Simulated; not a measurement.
Simulated powder pattern, Co Kα, λ = 1.79026 Å (kinematic, ideal powder, no thermal factors, no anomalous dispersion; the 30 strongest lines at most, above 1 %, up to 2θ = 90°):

```json
[
 {"2θ (°)": "29.99", "d (Å)": "3.459", "I/Imax (%)": "100"},
 {"2θ (°)": "34.77", "d (Å)": "2.996", "I/Imax (%)": "35"},
 {"2θ (°)": "49.99", "d (Å)": "2.118", "I/Imax (%)": "50"},
 {"2θ (°)": "59.41", "d (Å)": "1.806", "I/Imax (%)": "47"},
 {"2θ (°)": "62.34", "d (Å)": "1.730", "I/Imax (%)": "9.7"},
 {"2θ (°)": "73.40", "d (Å)": "1.498", "I/Imax (%)": "8.5"},
 {"2θ (°)": "81.27", "d (Å)": "1.375", "I/Imax (%)": "21"},
 {"2θ (°)": "83.85", "d (Å)": "1.340", "I/Imax (%)": "14"}
]
```

The pattern belongs to a structure relaxed with PBE in a plane-wave PAW code.

Q: Pick the material that matches.
A. BeS, CsCl type
B. HgS, zinc blende
C. SnS2, CdI2 type
D. CsPbCl3, cubic perovskite

A: B, HgS, zinc blende

Q: Give the lattice parameters.

A: a = 5.991 Å.

Space group F-43m (zinc blende). The PBE relaxation kept the symmetry of its start. Scalar-relativistic: spin–orbit coupling is off unless named, which matters more the heavier the elements.

Potentials: the later of the program's two PAW sets.
